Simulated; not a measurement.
**Question.** Monolayer Hf2CH2O2 (M2XT2 MXene (fcc sites)-type, P-3m1 in the vacuum cell, 7 atoms) is relaxed with plane-wave PAW r²SCAN+D4. What in-plane lattice and thickness result?

**Answer.** a = 3.263 Å; 7.03 Å between the outermost nuclei.

Electronic character: metallic. Work function: 2.38 eV. Gap with spin–orbit coupling: none. Bader charges: H +0.51, O -1.38, Hf +2.03, C -2.33 e.

The layer was typed in or built on a layer type; whether it exists free-standing was not checked. Symmetry was held in the r²SCAN+D4 relaxation; whether a distortion lowers the energy is not shown. No spin polarisation was allowed. Scalar-relativistic: spin–orbit coupling is off unless named, which matters more the heavier the elements.

Potentials: the later of the program's two PAW sets.
